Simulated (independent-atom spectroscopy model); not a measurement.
Angle-resolved photoemission from 0.56 nm Hf on InP

Simulated: angle-resolved photoelectron peak ratio of a uniform film on a substrate, with effective attenuation lengths from TPP-2M inelastic mean free paths (nominal band gaps) corrected for elastic scattering by the single-scattering albedo, Dirac-Hartree-Slater cross sections, magic-angle geometry in the dipole approximation. Angles are from the surface normal. Film Hf (12.29 g/cm³) on InP (4.81 g/cm³), photon energy 1486.7 eV, peaks Hf 4d5/2 (film) and In 3d5/2 (substrate).

Attenuation lengths: 1.89 nm for the film peak in the film, 1.61 nm for the substrate peak in the film and 1.98 nm in the substrate.

The ratio is R = R∞·[1 − exp(−d/(L_f cos θ))]/exp(−d/(L_s cos θ)), with L_f and L_s the first two lengths and R∞ = 1.347 the ratio of the bulk signals, which holds the third.

| emission angle (°) | film/substrate ratio |
| --- | --- |
| 0 | 0.489 |
| 10 | 0.498 |
| 20 | 0.527 |
| 30 | 0.583 |
| 40 | 0.680 |
| 45 | 0.754 |
| 50 | 0.854 |
| 55 | 0.996 |
